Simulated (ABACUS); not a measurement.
A self-consistent single point of MgO (I4mm, 2 atoms in the cell; from Materials Project mp-1265, changed as shown).

```
MgO
1.0
    0.00000     2.09700     2.09700
    2.09700     0.00000     2.09700
    2.09700     2.09700     0.00000
Mg O
1 1
Direct
  0.00000   0.00000   0.00000
  0.50954   0.49046   0.49046
```

All values come from this method and carry its errors: PBE, numerical atomic orbitals TZDP (confined pseudo-atomic orbitals with Gaussian additions; energy shift 0.01 Ry), PseudoDojo 0.5 standard norm-conserving PBE (tails mended) pseudopotentials (ABACUS 3.10.1).

ABACUS settings:

- basis: TZDP numerical atomic orbitals, energy shift 0.01 Ry
- KPT: Gamma 12 12 12 0 0 0
- basis_type: lcao
- dft_functional: PBE
- ecutwfc: 100 Ry
- smearing_method: fixed
- potentials: PseudoDojo 0.5 standard norm-conserving PBE (tails mended)
- symmetry: 1
- symmetry_prec: 1e-05
- ks_solver: genelpa
- scf_nmax: 100
- scf_thr: 1.0e-06
- mixing_type: pulay

Results:

| Quantity | Result |
|---|---|
| Number of valence electrons | 16 |
| Number of bands | 18 |
| Number of k-points after the program's reduction | 163 |
| Size of the basis | 45 |
| Number of SCF iterations | 7 |
| Free energy E − TS | -2069.3101 eV |
| Top of the valence band (on the code's own zero) | 8.25 eV |
| Gap on the k-point mesh | 4.88 eV |
| Pressure | 7.95 GPa |
| Largest force (vector length) | 0.244 eV/Å |

Forces (eV/Å):
```
atom      Fx     Fy     Fz
----  ------  -----  -----
Mg1   -0.244  0.000  0.000
O2     0.244  0.000  0.000
```

Stress (GPa, positive for compression):
```
8.28  0.00  0.00
0.00  7.79  0.00
0.00  0.00  7.79
```

The gap is read on the k-point mesh of the run and can differ from the gap over the whole zone at this level.

For comparison: a first run was changed to give this one (atom 2 moved by -0.04 angstrom along x), and from it to this one the free energy goes up by 2.4 meV/atom, the pressure stays near 7.95 GPa while the xx stress (positive for compression) goes from 7.89 to 8.28 GPa, the largest force goes from under 0.1 to 0.24 eV/Å and the gap on the mesh hardly changes (4.882 to 4.881 eV).

The atom-centred basis is finite, which shifts total energies, pressures, gaps and forces against plane waves. The structure comes from a collection of computed structures, made at another level of theory; the collection holds predicted forms beside known ones.

Cost on one core: roughly 14 core-seconds.

The atomic orbitals were generated for these runs; they are not ABACUS's published sets and were checked against plane waves on a few crystals only.

“Tails mended”: in these copies of the files the far tail of each local potential was reset to the Coulomb form.
